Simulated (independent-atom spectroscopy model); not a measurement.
## Angle-resolved photoemission from 0.84 nm Co on SiO₂

Model calculation of the angle-resolved photoelectron peak ratio of a uniform film on a substrate, with effective attenuation lengths from TPP-2M inelastic mean free paths (nominal band gaps) corrected for elastic scattering by the single-scattering albedo, Dirac-Hartree-Slater cross sections, magic-angle geometry in the dipole approximation. Angles are from the surface normal. Film Co (8.35 g/cm³) on SiO₂ (2.2 g/cm³), photon energy 1486.7 eV, peaks Co 2p3/2 (film) and O 1s (substrate).

Attenuation lengths: 0.932 nm for the film peak in the film, 1.20 nm for the substrate peak in the film and 2.59 nm in the substrate.

The ratio is R = R∞·[1 − exp(−d/(L_f cos θ))]/exp(−d/(L_s cos θ)), with L_f and L_s the first two lengths and R∞ = 2.925 the ratio of the bulk signals, which holds the third.

```csv
emission angle (°),film/substrate ratio
0,3.50
10,3.57
20,3.80
30,4.25
40,5.05
45,5.67
50,6.56
55,7.86
```
